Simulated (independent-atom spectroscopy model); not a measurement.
LaCr₂Si₂C: X-ray fluorescence

Material: LaCr₂Si₂C, density 5.749 g/cm³ (from a DFT-relaxed cell). Calculated with the Sherman equation for a thick sample under monochromatic light: primary fluorescence only, ideal detector. Only a fixed set of main lines is modelled (Kα, Kβ; from Sc Lℓ, Lη, Lα, Lβ1-4,6,15, Lγ1-3; from Gd Mα and Mβ, which are rough), and Siegbahn partners within 80 eV are merged at their weighted mean. Lines under 1 keV or 0.3 % are left out.

Conditions: 30 keV photons, incidence 30°, take-off 60° from the surface.

| energy (keV) | assignment | relative intensity | depth (μm) |
| --- | --- | --- | --- |
| 4.121 | La Lℓ | 0.61 | 4.5 |
| 4.529 | La Lη | 0.34 | 5.7 |
| 4.649 | La Lα1,2 | 21.3 | 6.0 |
| 5.042 | La Lβ1 | 15.9 | 7.4 |
| 5.062 | La Lβ4 | 4.9 | 7.4 |
| 5.143 | La Lβ3 | 7.9 | 7.7 |
| 5.384 | La Lβ2,15 | 5.0 | 8.7 |
| 5.412 | Cr Kα1,2 | 100.0 | 8.8 |
| 5.792 | La Lγ1 | 1.9 | 5.2 |
| 5.947 | Cr Kβ1,3 | 6.3 | 4.3 |
| 6.069 | La Lγ2,3 | 1.2 | 3.1 |

The depth is the 1/e sampling depth of each line in this geometry.

No peak is listed for Si, C: its lines are not excited, lie outside the range or fall under the cut.
